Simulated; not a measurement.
# W2CO2 as a free-standing sheet: computed properties

W2CO2:
```yaml
crystal:
  lattice:
    - [3.10972, 0.00000, 0.00000]
    - [-1.55486, 2.69310, 0.00000]
    - [0.00000, 0.00000, 35.00000]
  atoms:
    - { symbol: O, position: [0.33333, 0.66667, 0.43592] }
    - { symbol: W, position: [0.66667, 0.33333, 0.46839] }
    - { symbol: C, position: [0.00000, 0.00000, 0.50000] }
    - { symbol: W, position: [0.33333, 0.66667, 0.53161] }
    - { symbol: O, position: [0.66667, 0.33333, 0.56408] }
```
The layer is periodic in x and y and isolated along z.

Method: the unnamed program at the PBE level (PAW). Lattice and atoms are relaxed at this level; other levels are named.

Structure:

```json
{
  "In-plane lattice": "a = 3.110 Å",
  "distance_between_the_outermost_nuclei": "4.49 Å"
}
```

Electronic structure:

```json
{
  "electronic_character": "metallic",
  "work_function": "5.87 eV",
  "Gap with spin–orbit coupling": "none"
}
```

Phonons:

```json
{
 "highest_zone_centre_frequency": "778 cm⁻¹",
 "Dynamical stability at Γ": "no clearly imaginary mode"
}
```

Space group P-3m1 (M2XT2 MXene (fcc sites)-type). The layer was typed in or built on a layer type; whether it exists free-standing was not checked. Oxygen sits on the fcc sites, above the metal atoms of the far side. Oxygen above carbon (hcp sites), which W2CO2 is expected to prefer, was not compared and can have another lattice constant and electronic character. The PBE relaxation kept the symmetry of its start. No spin polarisation was allowed. No Hubbard U is applied. As this level gives no gap, phonon frequencies hold no LO–TO term and depend on the k-mesh and smearing (Fermi–Dirac, 0.1 eV here). Spin–orbit coupling is left out wherever it is not named.

Potentials: the later of the program's two PAW sets.
